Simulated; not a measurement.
ZrN (rock salt)

```
CELL_PARAMETERS angstrom
      0.00000     2.29309     2.29309
      2.29309     0.00000     2.29309
      2.29309     2.29309     0.00000
ATOMIC_POSITIONS crystal
  N  0.00000 0.00000 0.00000
  Zr 0.50000 0.50000 0.50000
```

Equation-of-state scan: isotropic scaling of the cell above, V₀ being its volume. Symmetry pins the atoms to their sites.

Level of theory: r2SCAN (plane waves to 500 eV, PAW, scalar-relativistic). k mesh 18×18×18 (Γ-centred), Fermi-Dirac smearing 0.05 eV. E stands for the smeared free energy. Compression counts positive. ZrN is run without spin polarisation. ZrN was relaxed with its symmetry unable to fall. The zero of ΔE is the relaxed starting cell. The last digit holds for this mesh only.

```
V (Å³/atom)  ΔE (meV/atom)
-----------  -------------
10.128               342.1
10.514            withheld
10.900               108.5
11.286                45.4
11.672                10.7
12.058                 0.0
12.444                 9.6
12.829                36.3
13.215                77.5
13.601               130.9
13.987               194.5
```

Q: Fit a third-order Birch-Murnaghan form (E₀, V₀, B₀, B₀′ free) to the given rows and predict ΔE at V = 10.514.

A: Least squares on the 10 given rows: ΔE = E₀ + (9V₀B₀/16)·y²·[2 + (B₀′ − 4)y], y = (V₀/V)^(2/3) − 1, with V₀ = 12.058 Å³/atom, B₀ = 261.8 GPa (160.2 GPa = 1 eV/Å³; the term in eV is multiplied by 1000), B₀′ = 4.24, E₀ = 0.09 meV/atom; root-mean-square residual 0.08 meV/atom. At 10.514 the fit gives 205.2 meV/atom; the calculation gives 205.3 meV/atom, so the interpolation is off by -0.1 (-0.0 %). For the pressure the fit gives 48.0 GPa against the computed 48.0 GPa.

(A scan under strain: stresses follow from slopes of the energy per volume, elastic moduli from its curvatures.)
